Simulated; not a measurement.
A starting guess for MgH2:

```yaml
crystal:
  lattice:
    - [4.56180, 0.00000, 0.00000]
    - [0.00000, 4.56180, 0.00000]
    - [0.00000, 0.00000, 3.02050]
  atoms:
    - { symbol: Mg, position: [0.00000, 0.00000, 0.00000] }
    - { symbol: Mg, position: [0.50000, 0.50000, 0.50000] }
    - { symbol: H, position: [0.30510, 0.30510, 0.00000] }
    - { symbol: H, position: [0.19490, 0.80510, 0.50000] }
    - { symbol: H, position: [0.69490, 0.69490, 0.00000] }
    - { symbol: H, position: [0.80510, 0.19490, 0.50000] }
```

Problem. What pressure and largest force component does PBEsol in a plane-wave PAW code find here?

Solution. -1.9 GPa and 0.01 eV/Å.

Problem. Cell and atoms are relaxed under the start's symmetry. What changes?

Solution. The volume shrinks by 4.1 % and the energy changes by -3 meV/atom; space group P4_2/mnm. Structure at the end of this first relaxation, on a coarse k-mesh:
```yaml
crystal:
  lattice:
    - [4.47745, 0.00000, 0.00000]
    - [0.00000, 4.47745, 0.00000]
    - [0.00000, 0.00000, 3.00762]
  atoms:
    - { symbol: Mg, position: [0.00000, 0.00000, 0.00000] }
    - { symbol: Mg, position: [0.50000, 0.50000, 0.50000] }
    - { symbol: H, position: [0.30442, 0.30442, 0.00000] }
    - { symbol: H, position: [0.19558, 0.80442, 0.50000] }
    - { symbol: H, position: [0.69558, 0.69558, 0.00000] }
    - { symbol: H, position: [0.80442, 0.19558, 0.50000] }
```

The cell was relaxed with PBEsol under the symmetry of its start.

Potentials: the later of the program's two PAW sets.
